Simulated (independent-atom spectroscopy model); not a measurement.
# X-ray fluorescence of CeCo₉Si₄

Material: CeCo₉Si₄, density 7.59 g/cm³ (from a DFT-relaxed cell). Calculated with the Sherman equation for a thick sample under monochromatic light: primary fluorescence only, ideal detector. Only a fixed set of main lines is modelled (Kα, Kβ; from Sc Lℓ, Lη, Lα, Lβ1-4,6,15, Lγ1-3; from Gd Mα and Mβ, which are rough), and Siegbahn partners within 80 eV are merged at their weighted mean. Lines under 1 keV or 0.3 % are left out.

Conditions: 17.479 keV photons, incidence 30°, take-off 60° from the surface.

```
energy (keV)  assignment  relative intensity  depth (μm)
       4.838    Ce Lα1,2                 3.1         4.2
       5.263      Ce Lβ1                 2.2         5.0
       5.276      Ce Lβ4                0.46         5.0
       5.363      Ce Lβ3                0.73         5.2
       5.613   Ce Lβ2,15                0.68         5.6
       6.054      Ce Lγ1                0.36         4.9
       6.925    Co Kα1,2               100.0         5.3
       7.649    Co Kβ1,3                16.1         6.3
```

The depth is the 1/e sampling depth of each line in this geometry.

No peak is listed for Si: its lines are not excited, lie outside the range or fall under the cut.
